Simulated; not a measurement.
Co$_{2}$MoTe$_{4}$:
```
CELL_PARAMETERS angstrom
      5.69135     0.00000     0.00000
      0.00000     5.69135     0.00000
      0.00000     0.00000    32.00000
ATOMIC_POSITIONS crystal
  Mo 0.00000 0.00000 0.50000
  Co 0.00000 0.50000 0.50000
  Co 0.50000 0.00000 0.50000
  Te 0.74051 0.25949 0.54743
  Te 0.25949 0.74051 0.54743
  Te 0.25949 0.25949 0.45257
  Te 0.74051 0.74051 0.45257
```
The run is spin-polarised.
Free-standing layer in the xy plane with vacuum along z and no interaction between images.

Relaxed with PBE.

All from the unnamed program at the PBE level (PAW), unless another level is named. Give the magnetic order.

antiferromagnetic.

Space group P-42m (Cu2WS4-type). The layer was typed in or built on a layer type; whether it exists free-standing was not checked. The PBE relaxation kept the symmetry of its start, as lowered by the spin order; whether a distortion lowers the energy is not shown. Magnetic state: antiferromagnetic, chosen from 3 collinear starts compared on coarse meshes (ties went to the first, and starts can fall back to one state), not a proven ground state. The program gave a warning on the electronic state, which may not be the lowest. No Hubbard U is applied. Scalar-relativistic: spin–orbit coupling is off unless named, which matters more the heavier the elements.

Potentials: the later of the program's two PAW sets.
